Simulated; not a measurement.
**Computed scan of one atom of the cell: HfS2 (CdI2 type)**

Starting cell, HfS₂ (CdI2 type):

```yaml
crystal:
  lattice:
    - [3.54747, 0.00000, 0.00000]
    - [-1.77374, 3.07220, 0.00000]
    - [0.00000, 0.00000, 5.57681]
  atoms:
    - { symbol: Hf, position: [0.00000, 0.00000, 0.00000] }
    - { symbol: S, position: [0.33333, 0.66667, 0.26190] }
    - { symbol: S, position: [0.66667, 0.33333, 0.73810] }
```

In each cell atom 3 (S, nearest neighbour Hf at 2.516 Å; its periodic images, 3.5 Å or more away, move with it) moves by s·(0.000, 0.000, 1.000) (along Cartesian z), the rest being held.

Calculation: PBEsol-D3(BJ) (plane waves to 420 eV, PAW, scalar-relativistic). k mesh 9×9×5 (Γ-centred), Fermi-Dirac smearing 0.05 eV. The energy includes the smearing's −TS. Stress and pressure are positive under compression. F∥ is the force on the atom along that direction. HfS2 is run without spin polarisation. HfS2 was relaxed with its symmetry unable to fall. Spin-orbit coupling is left out, though Hf is heavy. ΔE is measured from the undisplaced structure.

```tsv
s (Å)	ΔE (eV/cell)	F∥ (eV/Å)	P (GPa)
-0.250	0.325	2.498	-6.7
-0.200	0.211	2.049	-5.6
-0.150	0.120	1.571	-4.4
-0.100	0.054	1.069	-3.0
-0.050	0.014	0.544	-1.6
0.000	0.000	0.000	0.0
0.050	0.014	-0.560	1.7
0.100	0.056	-1.135	3.5
0.150	0.128	-1.721	5.4
0.200	0.228	-2.314	7.5
0.250	0.359	-2.911	9.6
```

What the scan shows:

- Energy at s = 0.250 Å: 359 meV/cell
- Force along the line at s = -0.250 Å: 2.50 eV/Å
- Symmetry of the curve: not even: the positive side lies higher at ±0.250 Å
- Shape of the curve: a single well with its minimum at or next to zero displacement
- Force constant k = d²E/ds² at s = 0 (finite differences): 11.1 eV/Å²
- Harmonic estimate at the end of the scan: ½ks² = 346 meV/cell against the computed 359 meV/cell, so the well is close to harmonic there

The 11 points together took about 100 core-seconds (a rough figure).

(For displaced atoms, the force is minus the slope of the energy, and its curvature is a force constant, which sets phonon frequencies.)
